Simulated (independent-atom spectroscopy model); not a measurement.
X-ray reflectivity of Pt / MgO

Calculated: specular X-ray reflectivity by Parratt recursion with Névot-Croce roughness and Henke factors; no beam divergence or background; θ is the grazing angle of incidence, not 2θ. Photon energy 8047.8 eV; layers from the top.

| layer | density (g/cm³) | thickness (nm) | roughness of its top (nm) |
| --- | --- | --- | --- |
| Pt | 20.58 | 1.74 | 0.51 |
| MgO | 3.58 | substrate | 0.58 |

```
θ (°)  log₁₀ R
  0.1    -0.02
 0.15    -0.03
  0.2    -0.05
 0.25    -0.07
  0.3    -0.34
 0.35    -0.53
  0.4    -0.67
 0.45    -0.80
  0.5    -0.91
 0.55    -1.02
  0.6    -1.12
 0.65    -1.22
  0.7    -1.31
 0.75    -1.41
  0.8    -1.50
 0.85    -1.59
  0.9    -1.68
 0.95    -1.77
    1    -1.86
 1.05    -1.96
  1.1    -2.05
 1.15    -2.14
  1.2    -2.24
 1.25    -2.34
  1.3    -2.44
 1.35    -2.54
  1.4    -2.64
 1.45    -2.74
  1.5    -2.85
 1.55    -2.96
  1.6    -3.07
 1.65    -3.19
  1.7    -3.31
 1.75    -3.43
  1.8    -3.55
 1.85    -3.68
  1.9    -3.81
 1.95    -3.95
    2    -4.09
 2.05    -4.24
```

The reflectivity stays below one half from 0.3° on. Away from its ends the grid shows no minima deeper than 0.02 in log₁₀ R, and log₁₀ R is -4.2 at 2.05°.
